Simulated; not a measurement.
An input:

Input:
```yaml
crystal:
  lattice:
    - [3.5400000306, 0.0, 0.0]
    - [-1.7700000153, 3.0657299559, 0.0]
    - [0.0, 0.0, 5.5578]
  atoms:
    - { symbol: Tm, position: [0.3333333333, 0.6666666667, 0.75], spin: 2.0 }
    - { symbol: Tm, position: [0.6666666667, 0.3333333333, 0.25], spin: 2.0 }
kpoints:
  mp_grid: { grid: [11, 11, 6] }
basis: { xc_grid: 2 }
hamiltonian:
  xc: lda
  pseudopotentials: { paw: { folder: ./paw }, kind: paw }
magnetization: { spin_polarized: true }
scf:
  occupations: { method: gaussian, width: 0.1 }
relax:
  f_tol: 0.02
  max_steps: 150
  cell: {}
output: { eigenvalues: true, populations: true }
```

Question: How many symmetry operations and irreducible k-points will the run report?

Answer: 24 operations, 64 of 726 k-points.

Question: With a cutoff of 420 eV, how many plane waves at Γ?

Answer: 1153.

It took roughly 3 core-minutes on shared server cores.

Space group P6_3/mmc (hcp (Mg type)). The cell was relaxed with LDA under the symmetry of its start. The runs shown start from the moments given; the last run of the workflow is ferromagnetic, chosen from 2 collinear starts compared on coarse meshes (ties went to the first, and starts can fall back to one state), not a proven ground state. Textbook magnetic order: modulated, then ferrimagnetic on cooling. Caveat: open 4f shells can settle in a state that is not the lowest. The program gave a warning on the electronic state, which may not be the lowest. No Hubbard U is applied. Spin–orbit coupling is left out wherever it is not named.

Potentials: the earlier of the program's two PAW sets. The files were generated under PBE; for other functionals the program regenerates the frozen cores, and for LDA and PBEsol the local potential too.

The program is a plane-wave DFT code.
